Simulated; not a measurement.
TlCl:
```yaml
crystal:
  lattice:
    - [3.93134, 0.00000, 0.00000]
    - [0.00000, 3.93134, 0.00000]
    - [0.00000, 0.00000, 3.93134]
  atoms:
    - { symbol: Tl, position: [0.00000, 0.00000, 0.00000] }
    - { symbol: Cl, position: [0.50000, 0.50000, 0.50000] }
```

Tensor components refer to the Cartesian frame of this cell.

**Question.** Give the high-frequency dielectric tensor and the Born effective charge tensors of the independent atoms from DFPT, r²SCAN+D4 (plane waves, PAW).

**Answer.** 
ε∞:
```
4.60  0.00  0.00
0.00  4.60  0.00
0.00  0.00  4.60
```
Z* of atom 1 (Tl), rows: field, columns: displacement, in e:
```
1.95  0.00  0.00
0.00  1.95  0.00
0.00  0.00  1.95
```
Z* of atom 2 (Cl), rows: field, columns: displacement, in e:
```
-1.95   0.00   0.00
 0.00  -1.95   0.00
 0.00   0.00  -1.95
```

Static charges for comparison (Bader): Tl1 +0.75, Cl2 -0.75 e. Born charges measure polarisation by displacement and can exceed these by far.

Space group Pm-3m (CsCl type). Symmetry was held in the r²SCAN+D4 relaxation; phonons on a q-mesh show weakly imaginary modes. Scalar-relativistic: spin–orbit coupling is off unless named, which matters more the heavier the elements.

Potentials: the later of the program's two PAW sets.
